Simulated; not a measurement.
# BeB₁₂ and its competing phases

Method: DFT PBE, scalar-relativistic, plane waves, PAW. All cells share a 420 eV cutoff and Γ-centred k meshes spaced at most about 0.3 Å⁻¹ (about 0.25 or finer for metals, 2π included). No spin polarisation.

Energies over the elements count from the elements' standard structures at the same level, with no fitted energy shifts.

All energies are static (0 K, no zero-point motion).

The competitors are the elements and 2 reference phases of this chemical system (from databases or known types: Be2B, Be4B), relaxed at the same level; other known phases may be missing.

The candidate was reached from: ScB12 type (Fm-3m).

```cif
data_structure
_symmetry_space_group_name_H-M 'Fm-3m'
_symmetry_Int_Tables_number 225
_cell_length_a 7.3737
_cell_length_b 7.3737
_cell_length_c 7.3737
_cell_angle_alpha 90.000
_cell_angle_beta 90.000
_cell_angle_gamma 90.000
_cell_volume 400.91
loop_
_atom_site_label
_atom_site_type_symbol
_atom_site_symmetry_multiplicity
_atom_site_Wyckoff_symbol
_atom_site_fract_x
_atom_site_fract_y
_atom_site_fract_z
_atom_site_occupancy
Be1 Be 4 a 0.00000 0.00000 0.00000 1
B1 B 48 i 0.00000 0.16911 0.66911 1
```

Q: Where does it stand against these competitors?

A: Not stable. Its formation energy is 0.244 eV/atom. The lowest competing mixture at this composition is this:

| phase | space group | source | share of atoms | ΔE_f (eV/atom) |
| --- | --- | --- | --- | --- |
| B | - | element | 0.9038 | 0.000 |
| Be4B | P4/nmm (No. 129) | Materials Project | 0.0962 | -0.016 |

The mixture lies at -0.002 eV/atom, and the candidate lies 0.25 eV/atom above it. The candidate matches no cell in the subsets of the Crystallography Open Database and the Materials Project at hand. The margin is far too high for a likely synthesis. It holds B–B bonds in all directions (shortest 1.69 Å).
